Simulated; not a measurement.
hypothetical Ag (diamond)

```
Ag
1.0
    0.00000     3.01914     3.01914
    3.01914     0.00000     3.01914
    3.01914     3.01914     0.00000
Ag
2
Direct
  0.75000   0.75000   0.75000
  0.50000   0.50000   0.50000
```

Grid over V/V₀ and (c/a)/(c/a)₀, subscript 0 meaning the relaxed cell; the conventional c axis lies along z; no internal relaxation.

Calculation: PBEsol (plane waves to 420 eV, PAW, scalar-relativistic). k mesh 13×13×13 (Γ-centred), Fermi-Dirac smearing 0.05 eV. Compression counts positive. With partly filled bands, the response to shear is sensitive to the k mesh, so small differences along c/a are uncertain. Ag was placed on the diamond prototype; in this space group it isn't among the measured cells at hand, so it is a hypothetical phase, unless it forms under other conditions; the measured ambient cells at hand have space group No. 225. Ag was relaxed with its symmetry unable to fall.

At one point of the scan the stress tensor (GPa) is:

```
    4.1      0.0      0.0
    0.0      4.1      0.0
    0.0      0.0      4.9
```

Task: Which point is it?
A. V/V₀ = 0.973, (c/a)/(c/a)₀ = 1.000
B. V/V₀ = 0.947, (c/a)/(c/a)₀ = 0.920
C. V/V₀ = 0.920, (c/a)/(c/a)₀ = 1.040
D. V/V₀ = 0.947, (c/a)/(c/a)₀ = 0.880

Result: C, V/V₀ = 0.920, (c/a)/(c/a)₀ = 1.040

(A scan under strain: stresses follow from slopes of the energy per volume, elastic moduli from its curvatures.)
